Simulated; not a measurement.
## How far is this Sb2Pt from the hull?

Theory: DFT PBE, scalar-relativistic, plane waves, PAW. All cells share a 420 eV cutoff and Γ-centred k meshes spaced about 0.3 Å⁻¹ or finer (0.25 for metals, 2π included). No spin polarisation.

Formation energies are uncorrected and refer to the elements' standard structures at the same level.

These are static total energies at zero pressure. The k mesh leaves some 4 meV/atom of noise in the energy of each metallic cell. Spin–orbit coupling, which can matter for Pt and Sb, is left out.

The competitors are the elements and 5 reference phases of this chemical system (from databases or known types: Sb2Pt, Sb2Pt3, SbPt, SbPt3, SbPt7), relaxed at the same level; other known phases may be missing.

The candidate was reached from: As2Ru type (Pnnm).

```cif
data_structure
_symmetry_space_group_name_H-M 'Pnnm'
_symmetry_Int_Tables_number 58
_cell_length_a 5.3643
_cell_length_b 6.5625
_cell_length_c 4.1607
_cell_angle_alpha 90.000
_cell_angle_beta 90.000
_cell_angle_gamma 90.000
_cell_volume 146.47
loop_
_atom_site_label
_atom_site_type_symbol
_atom_site_symmetry_multiplicity
_atom_site_Wyckoff_symbol
_atom_site_fract_x
_atom_site_fract_y
_atom_site_fract_z
_atom_site_occupancy
Sb1 Sb 4 g 0.21602 0.36935 0.00000 1
Pt1 Pt 2 a 0.00000 0.00000 0.00000 1
```

**Question.** Is it stable, and against what?

**Answer.** Too close to call. Its formation energy is -0.459 eV/atom. The lowest competing phase at this composition is this:

```json
{"phase": "Sb2Pt", "space group": "Pa-3 (No. 205)", "source": "Materials Project", "share of atoms": "1.0000", "ΔE_f (eV/atom)": "-0.466"}
```

The candidate lies level with this phase within the noise. The candidate matches no cell in the subsets of the Crystallography Open Database and the Materials Project at hand. It holds Sb–Sb pairs (shortest 2.88 Å).
